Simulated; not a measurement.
Molecular dynamics on a 2×2×2 supercell (24 atoms) of HgF2 (fluorite), relaxed with r2SCAN. Forces come from r2SCAN: constant energy and volume (NVE), velocities drawn at 1700 K, steps of 1.5 fs. Spin polarisation is off, nuclei are classical, and the run is far too short for thermal averages.

```yaml
crystal:
  lattice:
    - [0.0, 5.5466893631, 5.5466893631]
    - [5.5466893631, 0.0, 5.5466893631]
    - [5.5466893631, 5.5466893631, 0.0]
  atoms:
    - { symbol: Hg, position: [0.0, 0.0, 0.0] }
    - { symbol: F, position: [0.125, 0.125, 0.125] }
    - { symbol: F, position: [0.375, 0.375, 0.375] }
    - { symbol: Hg, position: [0.0, 0.0, 0.5] }
    - { symbol: F, position: [0.125, 0.125, 0.625] }
    - { symbol: F, position: [0.375, 0.375, 0.875] }
    - { symbol: Hg, position: [0.0, 0.5, 0.0] }
    - { symbol: F, position: [0.125, 0.625, 0.125] }
    - { symbol: F, position: [0.375, 0.875, 0.375] }
    - { symbol: Hg, position: [0.0, 0.5, 0.5] }
    - { symbol: F, position: [0.125, 0.625, 0.625] }
    - { symbol: F, position: [0.375, 0.875, 0.875] }
    - { symbol: Hg, position: [0.5, 0.0, 0.0] }
    - { symbol: F, position: [0.625, 0.125, 0.125] }
    - { symbol: F, position: [0.875, 0.375, 0.375] }
    - { symbol: Hg, position: [0.5, 0.0, 0.5] }
    - { symbol: F, position: [0.625, 0.125, 0.625] }
    - { symbol: F, position: [0.875, 0.375, 0.875] }
    - { symbol: Hg, position: [0.5, 0.5, 0.0] }
    - { symbol: F, position: [0.625, 0.625, 0.125] }
    - { symbol: F, position: [0.875, 0.875, 0.375] }
    - { symbol: Hg, position: [0.5, 0.5, 0.5] }
    - { symbol: F, position: [0.625, 0.625, 0.625] }
    - { symbol: F, position: [0.875, 0.875, 0.875] }
kpoints:
  mp_grid: { grid: [2, 2, 2] }
hamiltonian:
  xc: r2scan
scf:
  occupations: { method: fermi_dirac, width: 0.146 }
md:
  ensemble: nve
  temperature: 1700
  timestep: 1.5
  n_steps: 40
  initial_velocities: maxwell_boltzmann
  seed: 3334
```

Run as `dft run input.yaml --threads 4 --pin off --max-ram 3686MiB --backend cpu --events-out ev --progress --plain --runs-dir out`. It ended after 7.6 min on 4 threads of Intel(R) Xeon(R) Processor @ 2.70GHz, on a shared host; peak host memory 2.6 GiB.

| step | t (fs) | T (K) | free energy F from step 0 (meV/atom) | kinetic energy (meV/atom) | largest force (eV/Å) |
| --- | --- | --- | --- | --- | --- |
| 0 | 0 | 1700 | 0.0 | 210.6 | 0.00 |
| 1 | 1.5 | 1693 | 0.8 | 209.8 | 0.20 |
| 2 | 3 | 1674 | 3.2 | 207.3 | 0.41 |
| 3 | 4.5 | 1640 | 7.4 | 203.2 | 0.64 |
| 4 | 6 | 1593 | 13.2 | 197.3 | 0.92 |
| 5 | 7.5 | 1532 | 20.8 | 189.8 | 1.26 |
| 6 | 9 | 1458 | 29.9 | 180.6 | 1.66 |
| 7 | 10.5 | 1373 | 40.6 | 170.0 | 2.12 |
| 8 | 12 | 1277 | 52.4 | 158.2 | 2.64 |
| 9 | 13.5 | 1175 | 65.1 | 145.5 | 3.20 |
| 10 | 15 | 1070 | 78.2 | 132.5 | 3.79 |
| 11 | 16.5 | 967 | 91.0 | 119.7 | 4.35 |
| 12 | 18 | 871 | 102.8 | 108.0 | 4.86 |
| 13 | 19.5 | 790 | 112.9 | 97.9 | 5.24 |
| 14 | 21 | 728 | 120.7 | 90.1 | 5.47 |
| 15 | 22.5 | 687 | 125.7 | 85.1 | 5.50 |
| 16 | 24 | 670 | 127.8 | 83.0 | 5.35 |
| 17 | 25.5 | 674 | 127.2 | 83.5 | 5.05 |
| 18 | 27 | 697 | 124.4 | 86.3 | 4.61 |
| 19 | 28.5 | 731 | 120.1 | 90.6 | 4.07 |
| 20 | 30 | 773 | 114.9 | 95.7 | 3.50 |
| 21 | 31.5 | 815 | 109.6 | 101.0 | 2.94 |
| 22 | 33 | 855 | 104.7 | 105.9 | 2.51 |
| 23 | 34.5 | 888 | 100.6 | 110.0 | 2.45 |
| 24 | 36 | 913 | 97.5 | 113.1 | 2.37 |
| 25 | 37.5 | 929 | 95.5 | 115.1 | 2.39 |
| 26 | 39 | 935 | 94.7 | 115.9 | 2.43 |
| 27 | 40.5 | 933 | 95.0 | 115.6 | 2.44 |
| 28 | 42 | 924 | 96.2 | 114.4 | 2.42 |
| 29 | 43.5 | 909 | 98.1 | 112.6 | 2.38 |
| 30 | 45 | 889 | 100.5 | 110.2 | 2.31 |
| 31 | 46.5 | 868 | 103.2 | 107.5 | 2.26 |

The temperature starts at 1700 K, is lowest at step 16 (670 K, 24 fs) and ends at 868 K. The atoms start on their lattice sites with kinetic energy alone, so much of it first passes into potential energy. The conserved energy stays within 0.26 meV an atom. The job's limit cut the run after 31 of 40 steps.

Positions (Å) and forces (eV/Å) at step 31:
```
Hg   0.109   0.002   0.062    -1.294   0.047   0.334
F    1.556   1.375   1.277    -0.179  -0.486   0.118
F    4.092   4.066   4.056     0.817  -0.171   0.698
Hg   2.893   2.834  -0.154    -1.037   0.222   1.160
F    4.150   4.146   1.523     0.400   0.111  -0.475
F    6.794   7.232   4.045    -0.269  -0.631   0.533
Hg   2.769  -0.110   2.829    -1.358   0.873  -0.492
F    3.712   1.323   4.144     1.313   0.650   0.337
F    6.788   3.886   6.756     0.269   0.687  -0.336
Hg   5.498   2.543   2.909    -0.117   0.275  -0.399
F    6.772   4.418   4.196    -0.040  -0.589  -0.502
F    9.654   6.941   6.731     0.491  -0.127   0.327
Hg   0.018   2.783   2.677    -0.117   0.045  -0.485
F    1.302   4.441   3.900    -0.598  -1.359   0.415
F    4.073   7.056   6.930     0.712  -0.210  -0.113
Hg   2.821   5.499   2.857    -0.105  -0.001  -2.202
F    3.921   7.089   3.852     0.847   0.174   0.553
F    7.035   9.669   6.633    -0.977   0.469   1.491
Hg   2.825   2.948   5.589     0.153  -1.827  -1.244
F    4.085   4.383   6.948     0.547  -0.444  -0.067
F    6.910   6.723   9.741    -0.457   2.162  -0.497
Hg   5.378   5.627   5.573     0.836   0.271  -0.395
F    6.903   6.915   6.693    -0.298  -0.064   0.899
F    9.686   9.732   9.685     0.461  -0.078   0.341
```
